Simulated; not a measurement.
## NiO2 at several levels of theory

One geometry, relaxed with PBE+D3(BJ), and single points on it; plane waves with PAW potentials, scalar-relativistic unless the row names spin-orbit coupling. Collinear spin, which adds to the cost, in r2SCAN, PBE+U+D3(BJ) (no moment survived); no spin polarisation in PBE+D3(BJ), PBEsol. +U rows take U_eff Ni 6.20 eV on the d shells. Meshes are on the primitive cell of 3 atoms. Gaps are the least over mesh and band path; pressure is positive in compression. Smearing is Gaussian, 0.02 eV.

```
Ni O
1.0
     2.43665   -1.40682   -0.00038
     2.43665    1.40682   -0.00038
    -1.60732    0.00000    4.48146
Ni O
1 2
Cartesian
  0.0000 0.0000 0.0000
  3.2489 0.0000 0.9411
  0.0171 0.0000 3.5396
```

```csv
level,cutoff (eV),k mesh,gap (eV),pressure (GPa),rough cost with bands (core-min)
PBE+D3(BJ),420,12×12×6,0.94,0.0,0.7
```

Task: What do r2SCAN, PBE+U+D3(BJ), PBEsol give on the same cell?

Result:
```
       level cutoff (eV) k mesh gap (eV) pressure (GPa) rough cost with bands (core-min)
      r2SCAN          500  12×12×6      1.37            -6.2                               2.6
PBE+U+D3(BJ)          420  12×12×6      1.33             0.9                                 4
      PBEsol          420  12×12×6      0.87            -5.3                               0.7
```

Hardware used for the timed runs behind this: one thread of Arm Neoverse V2. The hosts were shared with other jobs. The program was a development build.
